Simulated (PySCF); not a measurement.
What different calculations give for C5H7F (SMILES CC1=CC[C@@H]1F)

**Molecular properties.** Dipole moment: 1.68 D (PBE/def2-TZVP, PySCF) [1]. Dipole moment: 1.80 D (PBE0/def2-TZVP, PySCF) [1]. Highest occupied level: -6.14 eV (PBE/def2-TZVP, PySCF) [1]. Highest occupied level: -7.26 eV (PBE0/def2-TZVP, PySCF) [1]. Mean static polarisability: 60.2 bohr³ (PBE/def2-TZVP, PySCF) [1]. Mean static polarisability: 58.3 bohr³ (PBE0/def2-TZVP, PySCF) [1]. Orbital gap: 5.20 eV (PBE/def2-TZVP, PySCF) [1]. Orbital gap: 7.35 eV (PBE0/def2-TZVP, PySCF) [1].

[1] gas phase, geometry B3LYP-D3(BJ)/def2-SVP.

Levels differ between rows, so values are not all on one footing.
